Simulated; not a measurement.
Given:

Nd2ScSi2:
```xyz
10
Lattice="7.3728 0.0000 0.0000 0.0000 7.3728 0.0000 0.0000 0.0000 4.4198" Properties=species:S:1:pos:R:3 pbc="T T T"
Nd     1.3097     4.9962     2.2099
Nd     6.0631     2.3767     2.2099
Nd     2.3767     1.3097     2.2099
Nd     4.9962     6.0631     2.2099
Sc     3.6864     3.6864     0.0000
Sc     0.0000     0.0000     0.0000
Si     6.5050     4.5543     0.0000
Si     0.8679     2.8185     0.0000
Si     2.8185     6.5050     0.0000
Si     4.5543     0.8679     0.0000
```
The run started spin-polarised and ended ferromagnetic.

This is the r²SCAN-relaxed structure.

Q: All from r²SCAN in a plane-wave PAW code, unless another level is named. Give the electronic character.

A: metallic (no gap).

Q: And the density of states at the Fermi level?

A: 0.48 states/eV per atom (mean over ±0.08 eV).

Space group P4/mbm. The workflow started from a Materials Project entry (that database holds measured and hypothetical structures alike); the Crystallography Open Database copy checked does not list it. Its standing as an ambient phase is unchecked. The cell was relaxed with r²SCAN under the symmetry of its start; its stability against distortions is not shown here. Spin order of the final state: ferromagnetic, the only order run, not a proven ground state. Caveat: open 4f shells can settle in a state that is not the lowest. Other orbital occupations within this spin state were not tried. No Hubbard U is applied. Spin–orbit coupling is left out wherever it is not named.

Potentials: the later of the program's two PAW sets.
